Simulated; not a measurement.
The start is a generated cell, CoO built in the AFLOW prototype AB_cI16_199_a_a (B_a). A full variable-cell relaxation at zero pressure is run with PBEsol (plane waves to 420 eV, PAW, scalar-relativistic). The first steps use a coarse 6×6×6 k-mesh.

Input geometry:
```
CELL_PARAMETERS angstrom
     -2.77523     2.77523     2.77523
      2.77523    -2.77523     2.77523
      2.77523     2.77523    -2.77523
ATOMIC_POSITIONS crystal
  O  0.91200 0.91200 0.91200
  O  0.50000 0.00000 0.58800
  O  0.00000 0.58800 0.50000
  O  0.58800 0.50000 0.00000
  Co 0.43060 0.43060 0.43060
  Co 0.50000 0.00000 0.06940
  Co 0.00000 0.06940 0.50000
  Co 0.06940 0.50000 0.00000
```
Spin-polarised start, with parallel moments on Co.

### Question
What pressure does the first self-consistent step give?

### Answer
-24 GPa (negative: the cell is under tension).

### Question
What is the largest force in the starting geometry, and on which atom (counted from 1)?

### Answer
About 2.2 eV/Å, on O1, O2, O3, O4 (atoms numbered as listed).

### Question
Does the structure survive the relaxation? Give the final space group.

### Answer
The space group goes from I2₁3 (No. 199) to Pm-3m (No. 221); the end is CsCl type, with 2 atoms in the primitive magnetic cell.

### Question
By how much does the energy per atom fall from start to end?

### Answer
0.61 eV/atom.

### Question
How does the volume change?

### Answer
-20.3 %, from 10.69 to 8.52 Å³/atom.

### Question
Is the relaxed structure metallic? Give its gap.

### Answer
No gap: a half-metal at this level (one spin channel is gapped at the Fermi level).

### Question
What magnetic moments remain?

### Answer
Net 1.50 μB/atom, ferromagnetic.

### Question
Write out the relaxed structure.

### Answer

```cif
data_CoO
_chemical_formula_sum 'O1 Co1'
_space_group_name_H-M_alt 'Pm-3m'
_space_group_IT_number 221
_space_group_name_Hall '-P 4 2 3'
_cell_length_a 2.57290
_cell_length_b 2.57290
_cell_length_c 2.57290
_cell_angle_alpha 90.000
_cell_angle_beta 90.000
_cell_angle_gamma 90.000
loop_
_atom_site_label
_atom_site_type_symbol
_atom_site_symmetry_multiplicity
_atom_site_Wyckoff_symbol
_atom_site_fract_x
_atom_site_fract_y
_atom_site_fract_z
_atom_site_occupancy
O1 O 1 a 0.00000 0.00000 0.00000 1
Co1 Co 1 b 0.50000 0.50000 0.50000 1
```

Final values are on a 18×18×18 k-mesh of the relaxed cell. Spin state reached: ferromagnetic (net 1.50 μB/atom), from parallel starting moments; other spin orders were not run from this start. Real CoO is an antiferromagnetic insulator. No Hubbard U is applied. A magnetic insulating state can be missed without it.

The run could not lower the symmetry of its start; a shaken copy of this end point relaxes with PBEsol to P6₃/mmc (No. 194), 0.42 eV/atom lower.

The relaxed structure here is a generated cell of CoO: the first start was made by placing the elements on the sites of a structure type, and the end was not matched to a known phase here, so it may be hypothetical. Known forms of CoO include space group No. 225.
